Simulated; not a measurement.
MgAlNO in space group P3m1 (No. 156; Al on 1b, Mg on 1c, O on 1b, N on 1c) under volume change, the unnamed program at the PBEsol level (PAW), shape and atoms relaxed at each volume.

```json
[
 {"V (Å³/atom)": "10.126", "E − E(relaxed) (meV/atom)": "…", "P (GPa)": "…", "gap on the k-mesh (eV)": "…"},
 {"V (Å³/atom)": "10.460", "E − E(relaxed) (meV/atom)": "21.4", "P (GPa)": "10.78", "gap on the k-mesh (eV)": "3.77"},
 {"V (Å³/atom)": "10.794", "E − E(relaxed) (meV/atom)": "5.1", "P (GPa)": "5.00", "gap on the k-mesh (eV)": "3.52"},
 {"V (Å³/atom)": "11.128", "E − E(relaxed) (meV/atom)": "0.0", "P (GPa)": "-0.01", "gap on the k-mesh (eV)": "3.30"},
 {"V (Å³/atom)": "11.462", "E − E(relaxed) (meV/atom)": "4.6", "P (GPa)": "-4.32", "gap on the k-mesh (eV)": "3.08"},
 {"V (Å³/atom)": "11.796", "E − E(relaxed) (meV/atom)": "…", "P (GPa)": "…", "gap on the k-mesh (eV)": "…"},
 {"V (Å³/atom)": "12.129", "E − E(relaxed) (meV/atom)": "37.8", "P (GPa)": "-11.25", "gap on the k-mesh (eV)": "2.69"}
]
```

Task: Fill in the missing entries.

Result: 
- 10.126, E − E(relaxed) (meV/atom): 50.6
- 10.126, P (GPa): 17.45
- 10.126, gap on the k-mesh (eV): 4.01
- 11.796, E − E(relaxed) (meV/atom): 17.6
- 11.796, P (GPa): -8.05
- 11.796, gap on the k-mesh (eV): 2.88

Task: What does a third-order Birch–Murnaghan fit give for V₀, B₀ and B′?

Result: V₀ = 11.13 Å³/atom, B₀ = 154 GPa, B′ = 3.9.

Task: How does the gap respond to pressure near equilibrium?

Result: dE_g/d ln V ≈ -7.3 eV, so dE_g/dP = −(dE_g/d ln V)/B₀ ≈ 47 meV/GPa (for the gap sampled on this mesh).

The start of the workflow was typed in or built on a structure type; neither database checked (COD, Materials Project) lists it. Its standing as an ambient phase is unchecked. Symmetry was held in the PBEsol relaxation; its stability against distortions is not shown here. The volume moved by -22 % from the start of the relaxation.

Potentials: the earlier of the program's two PAW sets. The files were generated under PBE; for other functionals the program regenerates the frozen cores, and for LDA and PBEsol the local potential too.
